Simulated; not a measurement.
# NiO: forces and stress

System: NiO in a typed cell, space group R3m, 4 atoms, 9.06 Å³ an atom.

Lattice vectors (Å):
```
4.1700 2.0850 2.0850
2.0850 4.1700 2.0850
2.0850 2.0850 4.1700
```

```tsv
atom	x	y	z (fractional)
Ni1	0.0030	0.0030	0.0030
Ni2	0.5000	0.5000	0.5000
O3	0.2500	0.2500	0.2500
O4	0.7500	0.7500	0.7500
```

Method: r2SCAN, scalar-relativistic, point nuclei, basis target 0.25 meV an atom; all-electron full-potential LAPW. Sampling: 3×3×3 Γ-centred k-points, Fermi–Dirac smearing of 0.1 eV. Collinear spin, started from 3, -3, 0, 0 μB on the atoms as listed. With so few k-points the values aren't converged over the zone. The magnetic state is the lowest met from this start; another order may lie lower. Atoms are numbered as listed.

**Question.** What forces and stress does this run give? Where do the moments end?

**Answer.** 
| atom | Fx (eV/Å) | Fy (eV/Å) | Fz (eV/Å) |
| --- | --- | --- | --- |
| Ni1 | -0.344 | -0.344 | -0.344 |
| Ni2 | 0.192 | 0.192 | 0.192 |
| O3 | 0.069 | 0.069 | 0.069 |
| O4 | 0.083 | 0.083 | 0.083 |

Pressure -1.44 GPa; stress xx yy zz yz xz xy (GPa, compression positive): -1.44 -1.44 -1.44 -0.39 -0.39 -0.39.

Absolute spin moment 3.47 μB a cell, net 0.00; in the spheres Ni1 1.60, Ni2 -1.60.

Time and hardware: the r2SCAN single point behind this (4 atoms in its input) needed 41 s of wall time on one thread (processor not recorded). Command: `dft run in.yaml --backend cpu --pin off --plain --threads 1 --events-out e.ndjson --runs-dir o`. The host was shared with other jobs. The program was a development build.
